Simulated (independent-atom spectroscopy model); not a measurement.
**Electron backscattering and penetration of ZnH₂SeO₅**

Material: ZnH₂SeO₅, density 3.699 g/cm³ (from a DFT-relaxed cell). Monte Carlo simulation with 6000 electron tracks, free-atom Dirac elastic cross sections and the Joy-Luo stopping power; no straggling, secondaries or channelling.

Beam tilt 0° from the normal.

| beam (keV) | backscatter coefficient | mean exit energy / beam energy | depth holding 99 % of tracks (nm) | median deposition depth (nm) | radius holding 90 % of exits (nm) |
| --- | --- | --- | --- | --- | --- |
| 10 | 0.22 | 0.65 | 740 | 260 | 430 |
| 15 | 0.23 | 0.66 | 1500 | 500 | 860 |
| 20 | 0.22 | 0.66 | 2400 | 810 | 1400 |

Run: 1.2 s of CPU time on 1 thread of Intel(R) Xeon(R) Processor @ 2.60GHz (shared host), peak memory 0.87 GiB.
